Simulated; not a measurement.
CoLi$_{2}$Nb$_{4}$O$_{12}$ (P1), relaxed with PBE (plane waves, PAW): a = 5.2098 Å, b = 5.5734 Å, c = 9.0380 Å, α = 105.91°, β = 90.00°, γ = 117.73°.

- gap (eV) = 0.53
- ΔH_f (eV/atom) = -2.37
- spin order and moments (μB) = ferromagnetic; net 0.16 per atom; largest site about 2.5

**Question.** The same phase is relaxed and computed with r²SCAN in the same code. What are the cell and these values now?

**Answer.** a = 5.165 Å, b = 5.521 Å, c = 8.959 Å, α = 105.88°, β = 90.06°, γ = 117.78°.

gap (eV): 1.47
ΔH_f (eV/atom): -2.62
spin order and moments (μB): ferromagnetic; net 0.16 per atom; largest site about 2.6

Spin orders computed, not proven ground states: CoLi2Nb4O12, P1 (Pearson symbol aP19) with PBE ferromagnetic; CoLi2Nb4O12, P1 (Pearson symbol aP19) with r²SCAN ferromagnetic. Typed or built starts, not in the databases checked: CoLi2Nb4O12, P1 (Pearson symbol aP19). All cells were relaxed under the symmetry of their starts (and spin orders); stability against distortions was not tested throughout. No Hubbard U is applied. Spin–orbit coupling is left out wherever it is not named.

Potentials: the later of the program's two PAW sets.

The program is a plane-wave DFT code.

Formation energies count from the lowest solids of the elements computed at the same level, not from gases.
